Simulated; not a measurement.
The calculation used DFT PBE, scalar-relativistic, plane waves, PAW. Cutoff 420 eV, Γ-centred 18×18×18 mesh (2-atom cell), Gaussian smearing of 0.10 eV, no spin polarisation.

Formation energies are uncorrected and count from the elements' standard states at the same level.

Problem. Give a relaxed trial structure of a cubic metal that holds S and 1 more element, with a formation energy near −1.39 eV/atom and about 18 Å³ per atom, in a cell of 2 atoms. Its symmetry should be Fm-3m (No. 225).

Solution. ZrS, space group Fm-3m (No. 225). Around Zr lie 6 S at 2.61 Å; around S lie 6 Zr at 2.61 Å.

```cif
data_structure
_symmetry_space_group_name_H-M 'Fm-3m'
_symmetry_Int_Tables_number 225
_cell_length_a 5.2278
_cell_length_b 5.2278
_cell_length_c 5.2278
_cell_angle_alpha 90.000
_cell_angle_beta 90.000
_cell_angle_gamma 90.000
_cell_volume 142.88
loop_
_atom_site_label
_atom_site_type_symbol
_atom_site_symmetry_multiplicity
_atom_site_Wyckoff_symbol
_atom_site_fract_x
_atom_site_fract_y
_atom_site_fract_z
_atom_site_occupancy
Zr1 Zr 4 b 0.50000 0.00000 0.00000 1
S1 S 4 a 0.00000 0.00000 0.00000 1
```

| Quantity | Value |
| --- | --- |
| Volume per atom | 17.86 Å³ |
| Density | 5.73 g/cm³ |
| Formation energy | −1.39 eV/atom |
| Gap on the 18×18×18 mesh of the 2-atom cell | 0 eV (a metal) |

The cell was reached from a generator's guess, though it ends in a space group that the Crystallography Open Database lists for this formula. Other answers may fit too; this one was computed.

The reference form of S is held partly by dispersion forces, which this level lacks. Symmetry constrained the relaxation, so the result can be a saddle point.

Wall-clock times with 2 atoms in the input, where recorded: PBE single point (2 runs), 1.5 to 4 s each; PBE cell relaxation (2 runs), 13 to 87 s each. They ran on one thread of Arm Neoverse V2. Launch command: `dft run input.yaml --threads 1 --pin off --max-ram 2048MiB --backend cpu --events-out ev --progress --plain --runs-dir out`. This isn't a like-for-like benchmark. The hosts were shared with other jobs. The program was a development build.
